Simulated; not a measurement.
TiPbO3 (cubic perovskite)

```
TiPbO3
1.0
    3.91951     0.00000     0.00000
    0.00000     3.91951     0.00000
    0.00000     0.00000     3.91951
Pb Ti O
1 1 3
Direct
  0.00000   0.00000   0.00000
  0.50000   0.50000   0.50000
  0.00000   0.50000   0.50000
  0.50000   0.50000   0.00000
  0.50000   0.00000   0.50000
```

Two coordinates are scanned: the volume, and the ratio of the stretch along z (the conventional c axis) to the stretch across it. Atoms keep their fractional coordinates.

Method: PBEsol (plane waves to 420 eV, PAW, scalar-relativistic). k mesh 9×9×9 (Γ-centred), Fermi-Dirac smearing 0.05 eV. The energy includes the smearing's −TS. Spin-orbit coupling is left out, though Pb is heavy. The PAW data are the program's earlier set. This is a high-temperature form of TiPbO3. TiPbO3 is run without spin polarisation. TiPbO3 was relaxed with its symmetry unable to fall. ΔE is measured from the relaxed starting cell.

```tsv
ΔE (meV/atom)	V/V₀ = 0.960	V/V₀ = 0.973	V/V₀ = 0.987	V/V₀ = 1.000	V/V₀ = 1.013	V/V₀ = 1.027	V/V₀ = 1.040
(c/a)/(c/a)₀ = 0.960	22.2	14.7	10.2	8.4	9.2	12.4	17.8
(c/a)/(c/a)₀ = 0.973	16.6	9.4	5.1	3.6	…	…	13.7
(c/a)/(c/a)₀ = 0.987	…	6.4	2.2	0.9	2.1	5.7	11.4
(c/a)/(c/a)₀ = 1.000	12.4	5.4	1.3	0.0	1.3	4.9	10.7
(c/a)/(c/a)₀ = 1.013	…	6.3	2.2	0.8	2.0	5.6	11.4
(c/a)/(c/a)₀ = 1.027	16.2	9.0	…	3.2	4.3	7.7	…
(c/a)/(c/a)₀ = 1.040	20.8	…	8.8	7.1	…	11.2	16.6
```

### Question
Fill in the missing entries.

### Answer

- (c/a)/(c/a)₀ = 0.973, V/V₀ = 1.013: 4.7
- (c/a)/(c/a)₀ = 0.973, V/V₀ = 1.027: 8.1
- (c/a)/(c/a)₀ = 0.987, V/V₀ = 0.960: 13.4
- (c/a)/(c/a)₀ = 1.013, V/V₀ = 0.960: 13.4
- (c/a)/(c/a)₀ = 1.027, V/V₀ = 0.987: 4.7
- (c/a)/(c/a)₀ = 1.027, V/V₀ = 1.040: 13.4
- (c/a)/(c/a)₀ = 1.040, V/V₀ = 0.973: 13.4
- (c/a)/(c/a)₀ = 1.040, V/V₀ = 1.013: 7.9

(A scan under strain: stresses follow from slopes of the energy per volume, elastic moduli from its curvatures.)
